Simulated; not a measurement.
Ti$_{2}$NO$_{2}$:
```xyz
5
Lattice="2.9785 0.0000 0.0000 -1.4893 2.5795 0.0000 0.0000 0.0000 35.0000" Properties=species:S:1:pos:R:3 pbc="T T F"
O      0.0000     1.7196    15.3067
Ti     1.4893     0.8598    16.2382
N      0.0000     0.0000    17.5000
Ti     0.0000     1.7196    18.7618
O      1.4893     0.8598    19.6933
```
The layer is periodic in x and y and isolated along z.

Relaxed with r²SCAN+D4.

### Question
All from the unnamed program at the r²SCAN+D4 level (PAW), unless another level is named. Give the electronic character.

### Answer
metallic.

### Question
And the work function?

### Answer
5.72 eV.

Space group P-3m1 (M2XT2 MXene (fcc sites)-type). The layer was typed in or built on a layer type; whether it exists free-standing was not checked. The r²SCAN+D4 relaxation kept the symmetry of its start; whether a distortion lowers the energy is not shown. The workflow began spin-polarised and lost its moments. The compound may be a true metal, but semilocal functionals without U, or a wrong spin order, can also close a gap.

Potentials: the later of the program's two PAW sets.
